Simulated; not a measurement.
## Tl$_{2}$Ag: course of a relaxation

All numbers below come from an electronic-structure code, DFT PBEsol, scalar-relativistic, plane waves, PAW. (420 eV cutoff, 12×12×14 k-mesh, Gaussian smearing of 0.10 eV, no spin polarisation)

What was changed in AgB2: B → Tl on all its sites, cell and atoms relaxed.

Spin–orbit coupling is left out, which can shift energies with elements as heavy as these.

Command:

```bash
dft run input.yaml --threads 1 --pin off --max-ram 2560MiB --backend cpu --events-out ev --progress --plain --runs-dir out
```

Input:

```yaml
crystal:
  lattice:
    - [5.3702585647, 0.0, 0.0]
    - [-2.6851292823, 4.6507803419, 0.0]
    - [0.0, 0.0, 2.9880671294]
  atoms:
    - { symbol: Ag, position: [0.0, 0.0, 0.0] }
    - { symbol: Tl, position: [0.3333333333, 0.6666666667, 0.5] }
    - { symbol: Tl, position: [0.6666666667, 0.3333333333, 0.5] }
basis:
  ecutwfc: 420
kpoints:
  mp_grid: { grid: [12, 12, 14] }
hamiltonian:
  xc: pbesol
scf:
  occupations: { method: gaussian, width: 0.1 }
output:
  forces: true
  stress: true
  eigenvalues: true
relax:
  adjacent_minimum: "off"
  f_tol: 0.01
  max_steps: 60
  cell: { stress_tol: 0.1 }
```

F is the free energy. Steps run on the plane waves of an earlier cell, but the last one, and at times one on the way, on a freshly chosen basis, so a repeated geometry can differ a little in energy.

Steps:

| step | F − F(1) (eV) | largest force component (eV/Å) | V (Å³/atom) | P (GPa) |
| --- | --- | --- | --- | --- |
| 1 | 0.0000 | 0.000 | 24.877 | -0.24 |
| 2 | -0.0115 | 0.000 | 24.677 | -0.01 |
| 3 | -0.0126 | 0.000 | 24.664 | 0.01 |
| 4 | -0.0124 | 0.000 | 24.664 | 0.01 |

Relaxed structure:

```
CELL_PARAMETERS angstrom
5.29638 0.00000 0.00000
-2.64819 4.58680 0.00000
0.00000 0.00000 3.04570
ATOMIC_POSITIONS crystal
Ag 0.00000 0.00000 0.00000
Tl 0.33333 0.66667 0.50000
Tl 0.66667 0.33333 0.50000
```

The structure is hexagonal, space group P6/mmm (No. 191). The conventional cell has a = 5.296 Å, b = 5.296 Å, c = 3.046 Å, α = 90.00°, β = 90.00°, γ = 120.00°. Ag (site symmetry 6/mmm) has 2 Ag at 3.05 Å and 12 Tl at 3.42 Å as nearest neighbours. Tl (site symmetry -6m2) has 5 Tl at 3.05 to 3.06 Å and 6 Ag at 3.42 Å as nearest neighbours.

The run converged. It took 54 s on 1 thread of Arm Neoverse V1, on a shared host, peak memory 0.51 GiB.